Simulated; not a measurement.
With DFT-r²SCAN with PAW potentials, Ge in the β-Sn type structure (I4_1/amd) relaxes to a = 5.146 Å, c = 2.819 Å.

Electronic character: metallic (no gap). Gap from r²SCAN with spin–orbit coupling: none (metallic).

An equation-of-state fit gives a bulk modulus of 773 kbar. The relaxed-ion elastic constants in GPa are C11 = 131, C12 = 49.5, C13 = 53.1, C33 = 119, C44 = 51.6, C66 = 64.9. The elastic constants imply a Debye temperature near 338 K. The highest mode at Γ lies at 164 cm⁻¹.

This is a known high-pressure phase of the composition, computed here at zero pressure and temperature. Symmetry was held in the r²SCAN relaxation; of distortions, only those at the zone centre were tested. As this level gives no gap, shear constants depend on the k-mesh and smearing (Fermi–Dirac, 0.1 eV here). As this level gives no gap, phonon frequencies hold no LO–TO term and depend on the k-mesh and smearing (Fermi–Dirac, 0.1 eV here). On the denser mesh and wider smearing of the elastic run this cell carries a stress of 0.5 GPa. Spin–orbit coupling is left out wherever it is not named.

Potentials: the later of the program's two PAW sets.
